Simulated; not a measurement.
Given:

W$_{2}$N$_{3}$:
Space group P6₃/mmc (No. 194); a = 2.895 Å, b = 2.895 Å, c = 15.304 Å, α = 90.00°, β = 90.00°, γ = 120.00°

| atom | site | symmetry | x | y | z |
|---|---|---|---|---|---|
| W | 4f | 3m. | 0.6667 | 0.3333 | 0.1546 |
| N | 4f | 3m. | 0.3333 | 0.6667 | 0.0818 |
| N | 2c | -6m2 | 0.3333 | 0.6667 | 0.2500 |

This is the PBE+D3(BJ)-relaxed structure.

**Question.** All from PBE+D3(BJ) in a plane-wave PAW code, unless another level is named. Give the electronic character.

**Answer.** metallic (no gap).

**Question.** What about the formation energy from the elements (no fitted shifts)?

**Answer.** -0.12 eV/atom.

**Question.** Next, the density of states at the Fermi level?

**Answer.** 0.42 states/eV per atom (mean over ±0.08 eV).

**Question.** And the gap with spin–orbit coupling?

**Answer.** none (metallic).

Space group P6_3/mmc. The first step of the workflow began from a Materials Project structure, measured or hypothetical; the Crystallography Open Database copy checked does not list it. Its standing as an ambient phase is unchecked. The PBE+D3(BJ) relaxation kept the symmetry of its start; its stability against distortions is not shown here. The run is not spin-polarised. The references are the lowest solids computed at this level, not always the standard phases (solids in place of the gases). Spin–orbit coupling is left out wherever it is not named.

Potentials: the later of the program's two PAW sets.
